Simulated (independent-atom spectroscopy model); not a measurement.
Ion backscattering of GdBe₁₃

Material: GdBe₁₃, density 3.401 g/cm³ (from a DFT-relaxed cell). Simulated ion backscattering from a thin film (Rutherford cross sections with L'Ecuyer screening, mean atomic weights, no energy loss or resonances); ideal resolution, and atoms about as light as the ion give no peak.

Conditions: 1 MeV ⁴He ions, scattering angle 160°.

| energy (keV) | assignment | relative intensity | kinematic factor | cross section (b/sr) |
| --- | --- | --- | --- | --- |
| 156 | Be | 3.4 | 0.1564 | 0.0581 |
| 906 | Gd | 100.0 | 0.9060 | 22.0 |
